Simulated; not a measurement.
Question: Monolayer C (P4/mmm in the vacuum cell, 4 atoms; C with 3 neighbours) is relaxed with r²SCAN+D4 (plane waves, PAW). What in-plane lattice and thickness result?

Answer: a = 3.429 Å; 0.00 Å between the outermost nuclei.

Electronic character: metallic. Work function: 4.79 eV.

The layer was typed in or built on a layer type; whether it exists free-standing was not checked. It is flat by the symmetry kept. The r²SCAN+D4 relaxation kept the symmetry of its start; whether a distortion lowers the energy is not shown.

Potentials: the later of the program's two PAW sets.
